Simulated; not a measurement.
CdI2-type RaF2

The computed numbers are results of PBE, scalar-relativistic (no spin polarisation) in a plane-wave PAW code at 600 eV, 6×6×4 k-mesh, Gaussian smearing of 0.05 eV. The datasets are the program's generated set soft_2.

```
Ra F
1.0
     4.35719    0.00000    0.00000
    -2.17860    3.77344    0.00000
     0.00000    0.00000    6.52110
Ra F
1 2
Direct
  0.00000 0.00000 0.00000
  0.33333 0.66667 0.15084
  0.66667 0.33333 0.84916
```

This is a trial structure; measured cells of the compound in the Crystallography Open Database are in space group Fm-3m.

The cell is relaxed to zero pressure at this level.

The cell has space group P-3m1 (read at 0.01 Å). In it the stress is -0.01, -0.01, -0.01, 0.00, 0.00, 0.00 GPa and the largest force component 0.000 eV/Å. Each change below starts from this cell, without further relaxation. Stress is in GPa, positive in compression, in the order xx, yy, zz, yz, xz, xy; energies are counted from the cell above.

**Question.** What happens when atom 3 (F) is moved by 0.20 Å along x?

**Answer.** The energy changes by 51.9 meV per cell, and the force on it along the shift is -0.531 eV/Å (−F/u = 2.66 eV/Å²). Stress: 0.48, 0.24, 0.18, -0.16, 1.01, -0.62. The gap on the mesh goes from 5.19 eV to 5.06 eV.
```
atom  Fx (eV/Å)      Fy      Fz
 Ra1      0.374  -0.108   0.106
  F2      0.158   0.002   0.010
  F3     -0.531   0.106  -0.116
```
In a harmonic crystal the energy would rise by −½F·u = ½ × 2.66 × 0.20² eV = 53.1 meV, which matches.

**Question.** One atom was moved along a Cartesian axis, and these forces appeared. Which atom, and about how far?
```
atom  Fx (eV/Å)      Fy      Fz
 Ra1     -0.282   0.000   0.000
  F2      0.141  -0.017   0.015
  F3      0.141   0.017  -0.015
```

**Answer.** Atom 1 (Ra) is moved by 0.08 Å along x; the energy changes by 11.2 meV per cell.

**Question.** A single strain component, atoms carried along, gave the stress 1.53, 0.63, 0.25, -0.15, 0.00, 0.00. Which component, and about how large?

**Answer.** An engineering strain of -2 % in xx; the energy changes by 9.9 meV per cell.

**Question.** What stress follows from an engineering strain of 2 % in yz, atoms carried along?

**Answer.** 0.11, -0.12, -0.01, -0.19, 0.00, 0.00 GPa; the energy changes by 1.2 meV per cell. The gap on the mesh goes from 5.19 eV to 5.16 eV.
| atom | Fx (eV/Å) | Fy | Fz |
| --- | --- | --- | --- |
| Ra1 | 0.000 | 0.000 | 0.000 |
| F2 | 0.000 | -0.064 | 0.001 |
| F3 | 0.000 | 0.064 | -0.001 |
The change of the stress over the strain gives a clamped-atom stiffness of about 9.3 GPa for this component.
In a harmonic crystal the energy would rise by V(½Cε² − σ₀ε), with σ₀ the stress of the unstrained cell, = 1.2 meV, which matches.

**Question.** All atoms and the cell are disturbed at random:
```
CELL_PARAMETERS angstrom
4.43566 -0.04111 0.02501
-2.25343 3.84748 0.01322
0.03743 0.04445 6.46512
ATOMIC_POSITIONS crystal
Ra 0.02177 0.03437 0.99797
F 0.31841 0.64192 0.12126
F 0.65982 0.32371 0.88077
```
Give the energy change, the stress and the forces.

**Answer.** 177.7 meV per cell; stress 1.34, 2.19, 1.10, 0.51, -0.26, 0.53 GPa. The gap on the mesh goes from 5.19 eV to 4.70 eV.
```
atom  Fx (eV/Å)      Fy      Fz
 Ra1     -0.205  -0.998  -0.022
  F2     -0.017   0.700   0.490
  F3      0.222   0.298  -0.468
```

**Question.** All atoms and the cell are disturbed at random:
```xyz
3
Lattice="4.4048 -0.0073 -0.0244 -2.2088 3.7993 0.0118 -0.0365 -0.0006 6.5313" Properties=species:S:1:pos:R:3 pbc="T T T"
Ra   -0.1134   -0.0375    0.1177
F     0.1377    2.4956    0.9354
F     2.1352    1.3333    5.4657
```
Give the energy change, the stress and the forces.

**Answer.** 158.3 meV per cell; stress 0.14, 0.02, -0.24, 0.12, -1.07, 1.16 GPa. The gap on the mesh goes from 5.19 eV to 4.93 eV.
```
atom  Fx (eV/Å)      Fy      Fz
 Ra1      0.706   0.313  -0.712
  F2     -0.783  -0.139   0.367
  F3      0.077  -0.174   0.344
```

Kohn–Sham gaps of semilocal functionals lie under measured ones, often by a third or more. These numbers lack spin–orbit coupling. The program warned that the potential is rough where the density is thin (voids or gaps), so long spacings are poorly fixed.

Cost: 7 timed runs behind this (PBE single point; inputs of 3 atoms) took 11 to 39 s of wall time each (median 30 s), on 2 threads of Arm Neoverse N1. Launch command: `dft run input.yaml --threads 2 --pin off --max-ram 3072MiB --backend cpu --events-out ev --progress --plain --runs-dir out`. The hosts were shared with other jobs. The program was a development build.
